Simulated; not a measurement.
CdGa2Se4:
```cif
data_Cd2Ga4Se8
_chemical_formula_sum 'Cd2 Ga4 Se8'
_space_group_name_H-M_alt 'I-4'
_space_group_IT_number 82
_space_group_name_Hall 'I -4'
_cell_length_a 5.72527
_cell_length_b 5.72527
_cell_length_c 10.78464
_cell_angle_alpha 90.000
_cell_angle_beta 90.000
_cell_angle_gamma 90.000
loop_
_atom_site_label
_atom_site_type_symbol
_atom_site_symmetry_multiplicity
_atom_site_Wyckoff_symbol
_atom_site_fract_x
_atom_site_fract_y
_atom_site_fract_z
_atom_site_occupancy
Cd1 Cd 2 a 0.00000 0.00000 0.00000 1
Ga1 Ga 2 d 0.50000 0.00000 0.25000 1
Ga2 Ga 2 b 0.00000 0.00000 0.50000 1
Se1 Se 8 g 0.22293 0.24448 0.36014 1
```
(The calculation used a cell of 7 atoms; values per cell refer to that cell.)

Relaxed with PBEsol.

Question: Which orbitals make up the states near the band edges in plane-wave PAW PBEsol?

Answer: Top 1 eV of the valence band: Se 4p 90 %. Bottom 1 eV of the conduction band: Se 4p 35 %, Ga 4s 25 %, Cd 5s 17 %, Se 4s 12 %, Ga 4p 7 %. Projections are on Löwdin-orthogonalised atomic valence shells; empty p or d shells of many metals are not among them.

Question: Tabulate the density of states.

Answer: States/eV per cell of 7 atoms, in 0.25 eV bins, energy from the valence-band maximum.

```csv
E (eV),total,Se 4p,Cd 4d,Ga 4p
-7.85,3.09,0.19,2.79,0.01
-7.60,36.91,1.11,35.02,0.19
-7.35,0.00,0.00,0.00,0.00
-7.10,0.00,0.00,0.00,0.00
-6.85,0.00,0.00,0.00,0.00
-6.60,0.00,0.00,0.00,0.00
-6.35,1.36,0.57,0.07,0.02
-6.10,4.45,1.96,0.15,0.16
-5.85,2.10,0.92,0.09,0.06
-5.60,1.24,0.57,0.05,0.08
-5.35,2.38,1.09,0.10,0.13
-5.10,3.62,1.68,0.12,0.17
-4.85,0.86,0.38,0.03,0.04
-4.60,0.34,0.20,0.00,0.05
-4.35,1.40,0.81,0.01,0.18
-4.10,1.84,1.10,0.02,0.22
-3.85,2.87,1.76,0.02,0.33
-3.60,1.70,1.14,0.01,0.23
-3.35,4.83,3.32,0.06,1.07
-3.10,3.66,2.55,0.04,0.83
-2.85,6.21,4.38,0.06,1.22
-2.60,4.09,3.02,0.04,0.70
-2.35,5.68,4.35,0.05,0.90
-2.10,4.58,3.58,0.05,0.67
-1.85,6.25,5.14,0.08,0.69
-1.60,6.40,5.31,0.08,0.65
-1.35,5.58,4.70,0.07,0.48
-1.10,6.71,5.86,0.11,0.36
-0.85,4.71,4.17,0.07,0.21
-0.60,5.21,4.64,0.07,0.23
-0.35,6.52,5.93,0.08,0.21
-0.10,1.41,1.30,0.02,0.04
0.15,0.00,0.00,0.00,0.00
0.40,0.00,0.00,0.00,0.00
0.65,0.00,0.00,0.00,0.00
0.90,0.00,0.00,0.00,0.00
1.15,0.00,0.00,0.00,0.00
1.40,0.00,0.00,0.00,0.00
1.65,0.04,0.01,0.00,0.00
1.90,0.10,0.04,0.00,0.00
2.15,0.27,0.09,0.00,0.02
2.40,1.24,0.45,0.00,0.12
2.65,4.01,1.60,0.01,0.41
2.90,5.09,2.03,0.01,0.62
3.15,4.45,1.57,0.01,0.83
3.40,4.12,1.20,0.01,0.99
3.65,4.49,1.18,0.00,1.19
3.90,3.05,0.79,0.00,0.92
4.15,2.43,0.58,0.00,0.86
4.40,3.56,0.79,0.00,1.46
4.65,4.25,0.89,0.00,2.02
4.90,4.01,0.86,0.00,1.80
5.15,3.55,0.73,0.00,1.49
5.40,4.88,0.93,0.00,1.79
5.65,4.26,0.72,0.00,1.51
5.90,4.78,0.76,0.00,1.66
6.15,6.21,0.95,0.00,2.12
```

The workflow started from a Materials Project entry (that database holds measured and hypothetical structures alike); the Crystallography Open Database files this formula in space group No. 82, but the cells were not matched. Its standing as an ambient phase is unchecked. The cell was relaxed with PBEsol under the symmetry of its start; whether a distortion lowers the energy is not shown. Spin–orbit coupling is left out wherever it is not named.

Potentials: the later of the program's two PAW sets.
